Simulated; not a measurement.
According to PBEsol (plane waves, PAW), WO3 in the monoclinic phase (P2_1/c; W on 4e, O on 4e, O on 4e, O on 4e) relaxes to a = 5.316 Å, b = 5.275 Å, c = 7.739 Å, β = 90.7°. O on 4e has 2 nearest neighbours from 1.83 Å (bent). Its formation energy from the elements is -208 kJ/mol-atom, with no fitted shifts.

The Kohn–Sham gap is 1.66 eV (smallest direct gap 1.66 eV). The screened hybrid HSE06 puts the gap at 2.88 eV. Gap from PBEsol with spin–orbit coupling: 1.57 eV. Electrons at the band edge weigh 0.37, 0.68, 6.9 mₑ (principal values).

Bader charges are W +3.03, O -1.03 to -0.98 e.

The first step of the workflow began from a Materials Project structure, measured or hypothetical; the Crystallography Open Database files this formula in space group No. 14, but the cells were not matched. Whether it is the stable phase at ambient conditions was not checked. Symmetry was held in the PBEsol relaxation; its stability against distortions is not shown here. The run is not spin-polarised. No Hubbard U is applied. The references are the lowest solids computed at this level, not always the standard phases (solids in place of the gases). Spin–orbit coupling is left out wherever it is not named.

Potentials: the later of the program's two PAW sets.
